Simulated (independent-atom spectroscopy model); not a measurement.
**X-ray reflectivity of PbS / GaN**

Model calculation of the specular X-ray reflectivity by Parratt recursion with Névot-Croce roughness and Henke factors; no beam divergence or background; θ is the grazing angle of incidence, not 2θ. Photon energy 8047.8 eV; layers from the top.

| layer | density (g/cm³) | thickness (nm) | roughness of its top (nm) |
| --- | --- | --- | --- |
| PbS | 6.85 | 2.1 | 0.7 |
| GaN | 6.15 | substrate | 0.7 |

(θ (°), log₁₀ R): (0.100, -0.02), (0.150, -0.03), (0.200, -0.04), (0.250, -0.06), (0.300, -0.09), (0.350, -0.57), (0.400, -1.16), (0.450, -1.52), (0.500, -1.81), (0.550, -2.05), (0.600, -2.25), (0.650, -2.44), (0.700, -2.61), (0.750, -2.77), (0.800, -2.92), (0.850, -3.06), (0.900, -3.20), (0.950, -3.33), (1.000, -3.45), (1.050, -3.57), (1.100, -3.69), (1.150, -3.81), (1.200, -3.93), (1.250, -4.05), (1.300, -4.17), (1.350, -4.29), (1.400, -4.40), (1.450, -4.52), (1.500, -4.65), (1.550, -4.77), (1.600, -4.89), (1.650, -5.02), (1.700, -5.15), (1.750, -5.28), (1.800, -5.41), (1.850, -5.55), (1.900, -5.68), (1.950, -5.82), (2.000, -5.96), (2.050, -6.10), (2.100, -6.24), (2.150, -6.38), (2.200, -6.53), (2.250, -6.67), (2.300, -6.82), (2.350, -6.97), (2.400, -7.11), (2.450, -7.26), (2.500, -7.41), (2.550, -7.55), (2.600, -7.70), (2.650, -7.84), (2.700, -7.99), (2.750, -8.14), (2.800, -8.28), (2.850, -8.43), (2.900, -8.57), (2.950, -8.72), (3.000, -8.86)

The reflectivity stays below one half from 0.35° on. Away from its ends the grid shows no minima deeper than 0.02 in log₁₀ R, and log₁₀ R is -8.9 at 3°.
